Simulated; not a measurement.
Method: DFT PBE, scalar-relativistic, plane waves, PAW. Settings: cutoff 420 eV, Γ-centred meshes spaced at most about 0.3 Å⁻¹, and about 0.25 Å⁻¹ or finer for metals (2π included), Gaussian smearing. No spin polarisation.

All energies are static (0 K, no zero-point motion).

Two forms of TeAs2 were relaxed alike.

A.

```
CELL_PARAMETERS angstrom
2.75415 -3.89943 0.00000
2.75415 3.89943 0.00000
0.00000 0.00000 7.80508
ATOMIC_POSITIONS crystal
Te 0.50000 0.50000 0.00000
Te 0.50000 0.50000 0.50000
As 0.46324 0.96989 0.25000
As 0.53676 0.03011 0.75000
As 0.03011 0.53676 0.25000
As 0.96989 0.46324 0.75000
```

B.

```
CELL_PARAMETERS angstrom
5.05928 0.00000 0.00000
0.00000 5.05928 0.00000
0.00000 0.00000 8.06690
ATOMIC_POSITIONS crystal
Te 0.00000 0.00000 0.95509
Te 0.50000 0.50000 0.31566
As 0.50000 0.00000 0.80924
As 0.00000 0.50000 0.80924
As 0.50000 0.50000 0.98425
As 0.50000 0.50000 0.64675
```

Task: Which would you expect to be lower, and how large is the difference?

Result: A is lower, by 11 meV/atom. A has space group Cmcm (No. 63), 27.9 Å³/atom and no gap on its mesh; B has space group P4mm (No. 99), 34.4 Å³/atom and no gap. Counting all near atoms (for each partner element, those within 1.25 times its shortest distance or 1.15 times the sum of covalent radii, where it is the nearest in units of that sum or under 1.3; a plus sign parts groups by distance over the sum of covalent radii; a slash parts the counts of unlike sites), A has Te 8, As 1+4 and B has Te 2/4, As 6. A holds As–As pairs (shortest 2.39 Å); in B the shortest As–As distance is 2.72 Å, near bonding range too. The denser one is the lower, and pressure would at first widen the difference. Even the lower one lies +0.35 eV/atom against the reference forms of the elements (uncorrected), so neither is stable at this level. Both come from invented guesses. The lowest form computed isn't among them: it has space group Pmna (No. 53), 25.9 Å³/atom and lies 198 meV/atom below the best shown.

For metals, differences of a few meV/atom aren't resolved. Spin–orbit coupling, which can matter for Te, is left out. Cells relaxed within their symmetry can be saddle points. Some types were kept out of the candidates beforehand, so the set may lack a known form.
